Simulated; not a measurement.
TiNi₃:
```cif
data_Ni6Ti2
_chemical_formula_sum 'Ni6 Ti2'
_space_group_name_H-M_alt 'P 1'
_space_group_IT_number 1
_cell_length_a 5.05473
_cell_length_b 5.05473
_cell_length_c 4.12325
_cell_angle_alpha 90.000
_cell_angle_beta 90.000
_cell_angle_gamma 120.000
loop_
_space_group_symop_operation_xyz
  'x, y, z'
loop_
_atom_site_label
_atom_site_type_symbol
_atom_site_fract_x
_atom_site_fract_y
_atom_site_fract_z
_atom_site_occupancy
Ni1 Ni 0.83827 0.67654 0.25000 1
Ni2 Ni 0.16173 0.83827 0.75000 1
Ni3 Ni 0.32346 0.16173 0.25000 1
Ni4 Ni 0.16173 0.32346 0.75000 1
Ni5 Ni 0.83827 0.16173 0.25000 1
Ni6 Ni 0.67654 0.83827 0.75000 1
Ti1 Ti 0.33333 0.66667 0.25000 1
Ti2 Ti 0.66667 0.33333 0.75000 1
```

This is the r²SCAN-relaxed structure.

**Question.** All from the unnamed program at the r²SCAN level (PAW), unless another level is named. Estimate the density of states at the Fermi level.

**Answer.** 0.24 states/eV per atom (mean over ±0.08 eV).

**Question.** Predict the formation energy from the elements (no fitted shifts).

**Answer.** -0.45 eV/atom.

Space group P6_3/mmc. The start of the workflow was typed in or built on a structure type; the Crystallography Open Database files this formula in space group No. 194, but the cells were not matched. Its standing as an ambient phase is unchecked. The r²SCAN relaxation kept the symmetry of its start; its stability against distortions is not shown here. The workflow began spin-polarised and lost its moments. The references are the lowest solids computed at this level, not always the standard phases.

Potentials: the earlier of the program's two PAW sets. The files were generated under PBE; for other functionals the program regenerates the frozen cores, and for LDA and PBEsol the local potential too.
